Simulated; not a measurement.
TaS$_{2}$ (space group R3m)

```yaml
crystal:
  lattice:
    - [1.65023, 0.95276, 5.95817]
    - [-1.65023, 0.95276, 5.95817]
    - [0.00000, -1.90552, 5.95817]
  atoms:
    - { symbol: Ta, position: [0.16666, 0.16666, 0.16666] }
    - { symbol: S, position: [0.58783, 0.58783, 0.58783] }
    - { symbol: S, position: [0.41250, 0.41250, 0.41250] }
```

Two coordinates are scanned: the volume, and the ratio of the stretch along z (the conventional c axis) to the stretch across it. Atoms keep their fractional coordinates.

All values below come from PBE-D3(BJ) (plane waves to 420 eV, PAW, scalar-relativistic). k mesh 16×16×16 (Γ-centred), Fermi-Dirac smearing 0.05 eV. E stands for the smeared free energy. As the atoms are clamped, bonds stretch with the cell, which overstates energies and stresses. With partly filled bands, the response to shear is sensitive to the k mesh, so small differences along c/a are uncertain. Spin-orbit coupling is left out, though Ta is heavy. TaS2 is run without spin polarisation. TaS2 was relaxed with its symmetry unable to fall. This structure of TaS2 comes from the Materials Project and wasn't matched to a measured cell, so whether it has been observed is unchecked; the measured ambient cells at hand have space group No. 164 or 166 or 194. ΔE is measured from the relaxed starting cell.

```tsv
ΔE (meV/atom)	V/V₀ = 0.920	V/V₀ = 0.960	V/V₀ = 1.000	V/V₀ = 1.040	V/V₀ = 1.080
(c/a)/(c/a)₀ = 0.880	160	113	___	108	___
(c/a)/(c/a)₀ = 0.940	87	40	___	35	67
(c/a)/(c/a)₀ = 1.000	60	14	0	12	46
(c/a)/(c/a)₀ = 1.060	81	37	___	38	72
(c/a)/(c/a)₀ = 1.120	147	104	___	107	142
```

Task: Some entries are withheld; supply them.

Result: 
- (c/a)/(c/a)₀ = 0.880, V/V₀ = 1.000: 98
- (c/a)/(c/a)₀ = 0.880, V/V₀ = 1.080: 139
- (c/a)/(c/a)₀ = 0.940, V/V₀ = 1.000: 25
- (c/a)/(c/a)₀ = 1.060, V/V₀ = 1.000: 24
- (c/a)/(c/a)₀ = 1.120, V/V₀ = 1.000: 92

(Under strain, the slope of the energy per volume gives the stress and its curvature an elastic modulus.)
